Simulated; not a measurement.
# Property card for two-dimensional TaP₄Si₂

TaP₄Si₂:
```xyz
7
Lattice="3.5403 0.0000 0.0000 -1.7702 3.0660 0.0000 0.0000 0.0000 45.0000" Properties=species:S:1:pos:R:3 pbc="T T F"
P      0.0000     2.0440    17.7988
Si     1.7702     1.0220    18.7893
P      1.7702     1.0220    21.0262
Ta     0.0000     0.0000    22.5000
P      1.7702     1.0220    23.9738
Si     1.7702     1.0220    26.2107
P      0.0000     2.0440    27.2012
```
The layer is periodic in x and y and isolated along z.

Method: DFT-PBE with PAW potentials. Lattice and atoms are relaxed at this level; other levels are named.

Structure:

| Item | Value |
|---|---|
| In-plane lattice | a = 3.540 Å |
| Distance between the outermost nuclei | 9.40 Å |

Electronic structure:

| Quantity | Value |
|---|---|
| Electronic character | metallic |
| Work function | 5.29 eV |
| Gap with spin–orbit coupling | none |

Space group P-6m2 (MA2Z4 (prismatic core, outer Z over the empty site)-type). The layer was typed in or built on a layer type; whether it exists free-standing was not checked. The PBE relaxation kept the symmetry of its start; whether a distortion lowers the energy is not shown. The workflow began spin-polarised and lost its moments. The cell computed holds one magnetic atom, so no antiferromagnetic order was within reach. Spin–orbit coupling is left out wherever it is not named.

Potentials: the later of the program's two PAW sets.
